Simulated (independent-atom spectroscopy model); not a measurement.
**Nd₂TeO₂: microprobe k-ratios**

Material: Nd₂TeO₂, density 7.173 g/cm³ (from a cell in the Crystallography Open Database). Simulated microprobe data: single-scattering Monte Carlo (8000 tracks, Dirac elastic cross sections, Joy-Luo stopping), k-ratios against notional pure-element standards, absorption on the way out, no fluorescence or Coster-Kronig feeding. H to Be give no line. Absorption of lines under 1 keV comes from tables that are poor there, so their k-ratios are uncertain by tens of per cent; lines near an edge of the matrix are ill-defined too.

Beam 10 keV at normal incidence, take-off angle 40°.

```tsv
line	mass share (%)	k-ratio	k / mass fraction	escaping fraction	mean depth (nm)
Nd Lα	64.4	0.604	0.94	0.96	82
Te Lα	28.5	0.268	0.94	0.94	100
O Kα	7.1	0.0797	1.12	0.62	140
```

Run: 0.55 s of CPU time on 1 thread of Intel(R) Xeon(R) Processor @ 2.60GHz (shared host), peak memory 0.87 GiB. The time includes the standards where they had not yet been cached.
